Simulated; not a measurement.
The relaxed structure here is a generated cell of AlRu: the first start was made by placing the elements on the sites of a structure type, and the end was not matched to a known phase here, so it may be hypothetical.

One stationary structure of AlRu. All values below come from PBEsol (plane waves to 420 eV, PAW, scalar-relativistic).

```cif
data_Al2Ru2
_chemical_formula_sum 'Al2 Ru2'
_space_group_name_H-M_alt 'P 1'
_space_group_IT_number 1
_cell_length_a 4.27159
_cell_length_b 4.27159
_cell_length_c 4.27159
_cell_angle_alpha 60.000
_cell_angle_beta 60.000
_cell_angle_gamma 60.000
loop_
_space_group_symop_operation_xyz
  'x, y, z'
loop_
_atom_site_label
_atom_site_type_symbol
_atom_site_fract_x
_atom_site_fract_y
_atom_site_fract_z
_atom_site_occupancy
Al1 Al 0.75000 0.75000 0.75000 1
Al2 Al 0.50000 0.50000 0.50000 1
Ru1 Ru 0.00000 0.00000 0.00000 1
Ru2 Ru 0.25000 0.25000 0.25000 1
```

Find the space group and the Wyckoff positions (tolerance 0.01 Å).

Space group Fd-3m, origin choice 1 (No. 227); a = b = c = 6.041 Å, α = β = γ = 90.00°

```tsv
atom	site	symmetry	x	y	z
Al	8a	-43m	0.0000	0.0000	0.0000
Ru	8b	-43m	0.5000	0.5000	0.5000
```

This is the AFLOW prototype AB_cF16_227_a_b (B32, as in NaTl).

Give the shortest distances between elements (the closest pairs, up to four, under 3.6 Å).

Al–Al 2.62 Å; Al–Ru 2.62 Å; Ru–Ru 2.62 Å.

The volume per atom comes out as 13.78 Å³ and the band gap is no gap (metallic). The density of states at the Fermi level is about 1.2 states/eV/atom (0.05 eV Fermi–Dirac broadening, 13×13×13 k-mesh).

No spin polarisation in the result.

The run could not lose the symmetry of its start: the end is stationary, and may be a saddle point rather than a minimum.

All atoms sit on sites fixed by symmetry, so only the cell could relax.
